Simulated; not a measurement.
A trial cell of Be was relaxed with PBE (plane waves to 420 eV, PAW, scalar-relativistic).

Before: I4/mmm (No. 139), tI2; a = b = 2.7049 Å, c = 2.2275 Å, α = β = γ = 90.00°.

After relaxation:

Simulated powder pattern, Co Kα, λ = 1.79026 Å (kinematic, ideal powder, no thermal factors, no anomalous dispersion; the 24 strongest lines at most, above 1 %, up to 2θ = 90°):

```json
[
 {"2θ (°)": "60.85", "I/Imax (%)": "100"}
]
```

Q: Identify the relaxed structure from its pattern: crystal system, space group and cell.

A: Cubic, Im-3m (No. 229), cI2, bcc (W type); a = b = c = 2.4999 Å, α = β = γ = 90.00°. Sites: Be 2a (0.000, 0.000, 0.000).

Q: Index the strongest lines.

A: 60.85° (110).

No spin polarisation in the result.

The run could not lose the symmetry of its start, so the end can be a saddle point.

The relaxed structure here is a generated cell of Be: the first start was made by placing the elements on the sites of a structure type, and the end was not matched to a known phase here, so it may be hypothetical. Known forms of Be include space group No. 194.
